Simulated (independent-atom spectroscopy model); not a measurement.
## X-ray reflectivity of NiO / WSe₂ / GaAs

Model calculation of the specular X-ray reflectivity by Parratt recursion with Névot-Croce roughness and Henke factors; no beam divergence or background; θ is the grazing angle of incidence, not 2θ. Photon energy 17479.3 eV; layers from the top.

```
layer  density (g/cm³)  thickness (nm)  roughness of its top (nm)
  NiO             6.43            9.81                       0.13
 WSe₂              9.1            3.25                       0.65
 GaAs             5.32       substrate                       0.37
```

(θ (°), log₁₀ R): (0.080, -0.01), (0.110, -0.02), (0.140, -0.05), (0.170, -0.24), (0.200, -0.93), (0.230, -2.21), (0.260, -1.50), (0.290, -1.56), (0.320, -2.01), (0.350, -3.06), (0.380, -2.75), (0.410, -2.41), (0.440, -2.48), (0.470, -2.86), (0.500, -3.46), (0.530, -3.32), (0.560, -3.11), (0.590, -3.20), (0.620, -3.53), (0.650, -3.81), (0.680, -3.63), (0.710, -3.52), (0.740, -3.64), (0.770, -4.01), (0.800, -4.28), (0.830, -4.00), (0.860, -3.85), (0.890, -3.94), (0.920, -4.25), (0.950, -4.59), (0.980, -4.41), (1.010, -4.23), (1.040, -4.26), (1.070, -4.48), (1.100, -4.76), (1.130, -4.70), (1.160, -4.55), (1.190, -4.56), (1.220, -4.73), (1.250, -4.95)

The reflectivity stays below one half from 0.2° on. Away from its ends the grid shows 7 minima deeper than 0.02 in log₁₀ R, and log₁₀ R is -5.0 at 1.25°.
